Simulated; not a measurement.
**Run, MgCo2**

Input file of the program:

```yaml
crystal:
  lattice:
    - [-2.780743, 2.780743, 2.312659]
    - [2.780743, -2.780743, 2.312659]
    - [2.780743, 2.780743, -2.312659]
  atoms:
    - { symbol: Mg, position: [0.25, 0.25, 0.0] }
    - { symbol: Mg, position: [0.75, 0.75, 0.0] }
    - { symbol: Co, position: [0.6661, 0.1661, 0.8322] }
    - { symbol: Co, position: [0.1661, 0.3339, 0.5] }
    - { symbol: Co, position: [0.3339, 0.8339, 0.1678] }
    - { symbol: Co, position: [0.8339, 0.6661, 0.5] }
  symmetry: { tolerance: 0.0003 }
kpoints:
  mp_grid: { grid: [9, 9, 9], shift: [0, 0, 0] }
  band_path:
    path:
      - [0.0, 0.0, 0.0]
      - [0.0, 0.0, 0.5]
      - [-0.5, 0.5, 0.5]
      - [0.0, 0.0, 0.0]
      - [0.42291852, 0.42291852, -0.42291852]
      - [-0.42291852, 0.57708148, 0.42291852]
      - [-0.5, 0.5, 0.5]
      - [0.0, 0.0, 0.5]
      - [0.25, 0.25, 0.25]
      - [0.0, 0.5, 0.0]
      - [0.0, 0.0, 0.0]
    npoints: 6
magnetization:
  spin_polarized: false
scf:
  occupations: { method: fermi_dirac, width: 0.0352 }
  lower_state_search: "off"
  max_iter: 200
hamiltonian:
  pseudopotentials: { kind: paw }
  xc: r2scan
basis:
  ecutwfc: 500
  fft_grid_basis: typed
output:
  forces: true
  stress: true
  eigenvalues: true
  bader: true
  populations: true
  elf: true
  write_potential: true
  volumetric_format: npy
  dos:
    e_range: [-12, 8]
    de: 0.05
    projected: { site_lists: { Co: [Co], Mg: [Mg] } }
checkpoint:
  read: saved_state
```

The run starts from an earlier solution of this cell. 

Excerpt of what it printed:

```
Pseudopotentials: kind: paw
Pseudopotential: Mg, paw, valence charge 10, recommended cutoff 500 eV (meta_gga), Mg.paw
Pseudopotential: Co, paw, valence charge 17, recommended cutoff 500 eV (meta_gga), Co.paw
Functional definition: r2SCAN
  exchange = r2scan_x(k0 = k0, k1 = k1, a1 = a1)
  correlation = r2scan_c
Crystal: 6 atoms, lattice volume = 71.531 Å³
Basis set: ecut = 500 eV, 1849 PW (Γ), exchange–correlation on 144×144×144 points (64 copies of the dense FFT grid, shifted against one another)
Bands: 53, of which v1, the nominal top of the filled ones, is band 44 counted from 1 (43 counted from 0)
Symmetry: 16 space group operations
Space group: I4/mcm (ITA 140), of the structure as read, at distance tolerance 1.2e-3 Å
k-points: 75 of 729
Initial density: read from a saved state, or passed on in memory by an earlier SCF of this step, an earlier step, the calling program or the single point that the run made first
Functional: x = r2scan, c = r2scan; τ floored in thin density (d = 2e-4 eV/Å³)
Free energy (F): -24371.4016 eV
Harris-Foulkes:  -24371.4016 eV  (|F-HF|=2.38e-9)
Internal energy: -24371.3245 eV  (E = F + TS)
E sigma→0 (E₀):  -24371.3630 eV
Entropy (-TS):   -0.0771 eV (-12.857 meV/atom)
Fermi energy:    14.4210 eV
--- Per-component energies (eV) ---
  E_band       = -1832.7443
  E_kinetic    = 1978.9011
  E_local      = -15119.6829  (includes V_loc(G=0)·N_el)
  E_nonlocal   = 2037.1881
  E_hartree    = 6168.2840
  E_xc         = -684.1300
  E_vxc        = -998.5568  (∫ρ·V_xc dr)
  E_paw        = -6696.0183  (= ΣΔE_a)
  E_vpaw       = -2131.7816  (= ΣTr[D̂ρ^β])
  E_aug_tail   = 0.0001  (compensation charges beyond the density's cutoff)
  E_vtau       = 64.6228  (kinetic-family band-sum trace: ∫τ·v_τ [+ j·A + Jᵃ·Aᵃ] dr)
  E_ewald      = -12054.6334
  E_core_change = -1.2332  (= ΣΔE_core)
  E_smearing   = -0.0771  (= −TS)
--- Forces (eV/Å), atoms counted from 1 ---
  atom   1  Mg     0.0000     0.0000     0.0000
  atom   2  Mg     0.0000     0.0000     0.0000
  atom   3  Co    -1.0749    -1.0749     0.0000
  atom   4  Co     1.0749    -1.0749     0.0000
  atom   5  Co     1.0749     1.0749     0.0000
  atom   6  Co    -1.0749     1.0749     0.0000
--- Stress (GPa, compression-positive) ---
        5.1110       0.0000       0.0000
        0.0000       5.1110       0.0000
        0.0000       0.0000      19.2183
  P = ⅓ Tr σ = 9.8135 GPa (98.135 kbar)
--- Bader charges: 6 sites ---
  site symbol  charge [e]  shift [e]
     0     Mg      1.4948     0.0007
     1     Mg      1.4948     0.0007
     2     Co     -0.7474     0.0004
     3     Co     -0.7474     0.0004
     4     Co     -0.7474     0.0004
     5     Co     -0.7474     0.0004
```

Origin: a known structure type with other elements, at an estimated volume, so it need not be a known compound. Caveats: no spin polarisation, so a magnetic state may lie lower; atoms or cell far from equilibrium.

Timing: the run behind this (6 atoms in its input) took 1.9 min of wall time on one thread (processor not recorded). The program was a development build.
